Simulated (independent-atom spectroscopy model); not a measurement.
Simulated ion backscattering from a thin film (Rutherford cross sections with L'Ecuyer screening, mean atomic weights, no energy loss or resonances); ideal resolution, and atoms about as light as the ion give no peak. Conditions: 2 MeV ⁴He ions, scattering angle 170°.

Question: Every element of the compound shows at least one peak. Which elements are present, and in what ratio?

```tsv
energy (keV)	relative intensity
1131	7.9
1434	100.0
```

In this model the signal per atom, relative to the largest, is 0.395 for the peak at 1131, 1.00 for the peak at 1434.

Answer: Ti₅Si. Assignments: 1131 Si, 1434 Ti. Intensity over signal per atom gives Si 7.9/0.395 ≈ 20, Ti 100.0/1.00 ≈ 100, in the ratio 1 : 5.
